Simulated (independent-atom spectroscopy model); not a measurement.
**La₃Ni: ion backscattering**

Material: La₃Ni, density 6.482 g/cm³ (from a DFT-relaxed cell). Calculated for a thin film: kinematic factor at the mean atomic weight, Rutherford cross section in the laboratory frame with L'Ecuyer screening, area = atoms × cross section. Energy loss, isotope splitting and nuclear resonances are left out, resolution is ideal, and atoms about as light as the ion give no peak.

Input settings:

```yaml
task: "rbs"
elements: ["La", "Ni"]
counts: [3, 1]
density: 6.482   # g/cm^3
ion: "Li"
ion_energy: 3.0   # MeV
scattering_angle: 165   # deg
```

Conditions: 3 MeV ⁷Li ions, scattering angle 165°.

| energy (keV) | assignment | relative intensity | kinematic factor | cross section (b/sr) |
| --- | --- | --- | --- | --- |
| 1871 | Ni | 7.9 | 0.6236 | 1.02 |
| 2459 | La | 100.0 | 0.8197 | 4.29 |

Q: How do the shares of the listed intensity compare with the atomic fractions?

A: La: 92.7 % of the intensity, 75.0 % of the atoms; Ni: 7.3 % of the intensity, 25.0 % of the atoms. The Rutherford cross section grows roughly as Z².
